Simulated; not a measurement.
ZrSiO$_{4}$ (zircon type, space group I4_1/amd)

```
ZrSiO4
1.0
   -3.33873     3.33873     3.01174
    3.33873    -3.33873     3.01174
    3.33873     3.33873    -3.01174
O Si Zr
8 2 2
Direct
  0.13590   0.31966   0.81624
  0.61410   0.93034   0.68376
  0.24658   0.93034   0.31624
  0.50342   0.31966   0.18376
  0.68034   0.86410   0.18376
  0.06966   0.75342   0.68376
  0.06966   0.38590   0.31624
  0.68034   0.49658   0.81624
  0.50000   0.50000   0.00000
  0.25000   0.75000   0.50000
  0.75000   0.25000   0.50000
  0.00000   0.00000   0.00000
```

A phonon eigenvector at Γ is frozen into this cell: atom i moves by Q times the vector below, so Q is the largest atomic displacement, in Å. The cell is held.

```json
[
 {"atom": "O1", "x": "-1.000", "y": "0.000", "z": "0.000"},
 {"atom": "O2", "x": "1.000", "y": "0.000", "z": "0.000"},
 {"atom": "O3", "x": "-1.000", "y": "0.000", "z": "0.000"},
 {"atom": "O4", "x": "1.000", "y": "0.000", "z": "0.000"},
 {"atom": "O5", "x": "0.000", "y": "1.000", "z": "0.000"},
 {"atom": "O6", "x": "0.000", "y": "1.000", "z": "0.000"},
 {"atom": "O7", "x": "0.000", "y": "-1.000", "z": "0.000"},
 {"atom": "O8", "x": "0.000", "y": "-1.000", "z": "0.000"}
]
```

Atoms not listed stay in place.

Computed with PBE (plane waves to 420 eV, PAW, scalar-relativistic). k mesh 6×6×6 (Γ-centred), Fermi-Dirac smearing 0.05 eV. ZrSiO4 is run without spin polarisation. ZrSiO4 was relaxed with its symmetry unable to fall.

```json
[
 {"Q (Å)": "-0.100", "−dE/dQ from forces (eV/Å)": "3.091"},
 {"Q (Å)": "-0.083", "−dE/dQ from forces (eV/Å)": "2.562"},
 {"Q (Å)": "-0.067", "−dE/dQ from forces (eV/Å)": "2.041"},
 {"Q (Å)": "-0.050", "−dE/dQ from forces (eV/Å)": "1.525"},
 {"Q (Å)": "-0.033", "−dE/dQ from forces (eV/Å)": "1.014"},
 {"Q (Å)": "-0.017", "−dE/dQ from forces (eV/Å)": "0.506"},
 {"Q (Å)": "0.000", "−dE/dQ from forces (eV/Å)": "0.000"},
 {"Q (Å)": "0.017", "−dE/dQ from forces (eV/Å)": "-0.506"},
 {"Q (Å)": "0.033", "−dE/dQ from forces (eV/Å)": "-1.014"},
 {"Q (Å)": "0.050", "−dE/dQ from forces (eV/Å)": "-1.525"},
 {"Q (Å)": "0.067", "−dE/dQ from forces (eV/Å)": "-2.041"},
 {"Q (Å)": "0.083", "−dE/dQ from forces (eV/Å)": "-2.562"},
 {"Q (Å)": "0.100", "−dE/dQ from forces (eV/Å)": "-3.091"}
]
```

What harmonic wavenumber does the curvature at Q = 0 give?

254 cm⁻¹. E″ = 30.36 eV/Å², M = Σ mᵢ|uᵢ|² = 128.0 u, ν̃ = 521.5·√(|E″|/M).

(A displaced cell: forces are minus the slopes of the energy, force constants its curvatures, and phonons follow from these.)
